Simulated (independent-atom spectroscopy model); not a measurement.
Angle-resolved photoemission from 0.32 nm SnO₂ on GaN

Model calculation of the angle-resolved photoelectron peak ratio of a uniform film on a substrate, with effective attenuation lengths from TPP-2M inelastic mean free paths (nominal band gaps) corrected for elastic scattering by the single-scattering albedo, Dirac-Hartree-Slater cross sections, magic-angle geometry in the dipole approximation. Angles are from the surface normal. Film SnO₂ (6.66 g/cm³) on GaN (6.15 g/cm³), photon energy 1486.7 eV, peaks Sn 3d5/2 (film) and Ga 2p3/2 (substrate).

Attenuation lengths: 1.49 nm for the film peak in the film, 0.696 nm for the substrate peak in the film and 0.707 nm in the substrate.

The ratio is R = R∞·[1 − exp(−d/(L_f cos θ))]/exp(−d/(L_s cos θ)), with L_f and L_s the first two lengths and R∞ = 0.8672 the ratio of the bulk signals, which holds the third.

| emission angle (°) | film/substrate ratio |
| --- | --- |
| 0 | 0.265 |
| 10 | 0.270 |
| 20 | 0.288 |
| 30 | 0.323 |
| 40 | 0.385 |
| 45 | 0.434 |
| 50 | 0.502 |
| 55 | 0.602 |
